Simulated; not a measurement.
Here is the system:

Starting cell, hypothetical SnSe (zinc blende):

```
CELL_PARAMETERS angstrom
      0.00000     6.65665     6.65665
      3.32833     3.32833     6.65665
      3.32833     3.32833     0.00000
ATOMIC_POSITIONS crystal
  Se 0.00000 0.75000 0.75000
  Se 0.50000 0.75000 0.75000
  Sn 0.00000 0.00000 0.00000
  Sn 0.50000 0.00000 0.00000
```

The atoms are displaced by Q × the pattern below (from a DFPT mode at X = (0.5, 0.5, 0.0), largest move 1; Q in Å), at fixed cell. It is one choice among 2 degenerate patterns. (q is in reciprocal vectors of the primitive cell; the cell shown is doubled to hold the pattern.)

```tsv
atom	x	y	z
Se1	0.000	-1.000	0.000
Se2	0.000	1.000	0.000
Sn3	-0.216	0.000	0.000
Sn4	0.216	0.000	0.000
```

All values below come from PBEsol (plane waves to 420 eV, PAW, scalar-relativistic). k mesh 12×12×12 (Γ-centred), Fermi-Dirac smearing 0.05 eV. The energy includes the smearing's −TS. With partly filled bands, energies and forces of such displacements shift with the k mesh and the smearing. At this level the valence and conduction bands of undisplaced zinc-blende SnSe overlap by 0.20 eV, so it has no gap. SnSe was placed on the zincblende prototype; in this space group it isn't among the measured cells at hand, so it is a hypothetical phase, unless it forms under other conditions; the measured ambient cells at hand have space group No. 62. SnSe was relaxed with its symmetry unable to fall. The zero of ΔE is the undisplaced structure.

The scan covers Q from -0.660 to 0.660 Å in 13 points.

Question: Is this a single well or a double well?

Answer: A double well: the undisplaced structure is a maximum between two minima.

Question: Which space group does the distorted structure have?

Answer: C222_1 (No. 20), lowered from F-43m.

Question: What is the energy change at Q = 0.660 Å?

Answer: 60 meV/cell.

Question: By a smooth curve through the points, how far does the most displaced atom move to reach the deepest minimum?

Answer: 0.37 Å from zero.

Question: By a smooth curve, how deep is the well, measured from the undisplaced structure?

Answer: 51 meV/cell, cell held fixed.

(A displaced cell: forces are minus the slopes of the energy, force constants its curvatures, and phonons follow from these.)
